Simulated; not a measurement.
Input and command of a calculation (plane waves; scalar-relativistic PAW potentials unless the input names others):

```yaml
crystal:
  lattice:
    - [-4.2941328675, 4.2941328675, 3.496121918]
    - [4.2941328675, -4.2941328675, 3.496121918]
    - [4.2941328675, 4.2941328675, -3.496121918]
  atoms:
    - { symbol: Mn, position: [0.5, 0.5, 0.0], spin: 4.86 }
    - { symbol: Tl, position: [0.5, 0.0, 0.5] }
    - { symbol: Tl, position: [0.0, 0.5, 0.5] }
    - { symbol: Ge, position: [0.0, 0.0, 0.0] }
    - { symbol: Te, position: [0.4016270107, 0.4016270107, 0.336868148] }
    - { symbol: Te, position: [0.5983729893, 0.9352411373, 0.0] }
    - { symbol: Te, position: [0.0647588627, 0.0647588627, 0.663131852] }
    - { symbol: Te, position: [0.9352411373, 0.5983729893, 0.0] }
basis:
  ecutwfc: "40 Ry/bohr"
kpoints:
  mp_grid: { grid: [6, 6, 6] }
hamiltonian:
  xc: r2scan
scf:
  occupations: { method: gaussian, width: 0.02 }
  max_iter: 100
output:
  forces: true
  eigenvalues: true
  stress: true
magnetization:
  spin_polarized: true
```

```bash
dft run input.yaml --threads 2 --pin off --max-ram 5120MiB --backend cpu --events-out ev --progress --plain --runs-dir out
```

Question: What is wrong with this input?

Answer: The program refuses it, because of a cutoff in the wrong unit (basis.ecutwfc: 500 → "40 Ry/bohr"). With the sound run's settings it is accepted.

Abridged log:
```
Error: YAML parse error: error: line 16 column 12: unknown unit factor `Ry/bohr`
  --> <input>:16:12
   |
14 |     - { symbol: Te, position: [0.9352411373, 0.5983729893, 0.0] }
15 | basis:
16 |   ecutwfc: "40 Ry/bohr"
   |            ^ unknown unit factor `Ry/bohr`
17 | kpoints:
18 |   mp_grid: { grid: [6, 6, 6] }
   |
```